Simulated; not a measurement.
LaAs:
```xyz
2
Lattice="0.0000 3.0973 3.0973 3.0973 0.0000 3.0973 3.0973 3.0973 0.0000" Properties=species:S:1:pos:R:3 pbc="T T T"
La     0.0000     0.0000     0.0000
As     3.0973     3.0973     3.0973
```

Relaxed with PBE. Special points in fractions of this cell's reciprocal vectors: Γ (0.000, 0.000, 0.000); X (0.500, 0.000, 0.500); U (0.625, 0.250, 0.625); K (0.375, 0.375, 0.750); L (0.500, 0.500, 0.500); W (0.500, 0.250, 0.750).

Problem. List the band energies nearest the Fermi level at these points for PBE with spin–orbit coupling (plane waves, PAW).

Solution. In eV from the Fermi level; about four levels below and three above (degenerate sets whole), none deeper than 8.9 eV; points with the same levels are listed once.

```
k                    below                above
-  -----------------------  -------------------
Γ              -0.10 -0.10  0.18 0.18 0.18 0.18
X  -0.09 -0.09 -0.07 -0.07  2.45 2.45 2.46 2.46
U  -1.21 -1.21 -0.96 -0.96  1.27 1.27 2.40 2.40
L  -1.72 -1.72 -1.63 -1.63  2.18 2.18 2.37 2.37
W  -1.21 -1.21 -1.09 -1.09  2.00 2.00 2.01 2.01
```

Space group Fm-3m (rock salt). The workflow started from a Materials Project entry (that database holds measured and hypothetical structures alike); the Crystallography Open Database files this formula in space group No. 225, but the cells were not matched. Its standing as an ambient phase is unchecked. The cell was relaxed with PBE under the symmetry of its start; of distortions, only those at the zone centre were tested. A small band overlap can be real or an error of a semilocal functional.

Potentials: the later of the program's two PAW sets.
